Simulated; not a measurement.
Relaxed Mg2Si (antifluorite type, space group Fm-3m):

```
CELL_PARAMETERS angstrom
      0.00000     3.16984     3.16984
      3.16984     0.00000     3.16984
      3.16984     3.16984     0.00000
ATOMIC_POSITIONS crystal
  Si 0.00000 0.00000 0.00000
  Mg 0.25000 0.25000 0.25000
  Mg 0.75000 0.75000 0.75000
```

These are r2SCAN (plane waves to 500 eV, PAW, scalar-relativistic) values and carry that method's errors. k mesh 7×7×7 (Γ-centred), Fermi-Dirac smearing 0.05 eV. Mg2Si was relaxed with its symmetry unable to fall. The PAW data are the program's earlier set.

One atom of the cell was then moved (with its periodic images), all else fixed, and the forces (eV/Å) came out as:

```tsv
atom	Fx	Fy	Fz
Si1	0.934	0.934	0.934
Mg2	-0.256	-0.256	-0.256
Mg3	-0.679	-0.679	-0.679
```

Question: Which atom was moved, and by which vector (Å)?

Answer: Si1, by (-0.16, -0.16, -0.16), 0.27 Å in all.

(A displaced cell: forces are minus the slopes of the energy, force constants its curvatures, and phonons follow from these.)
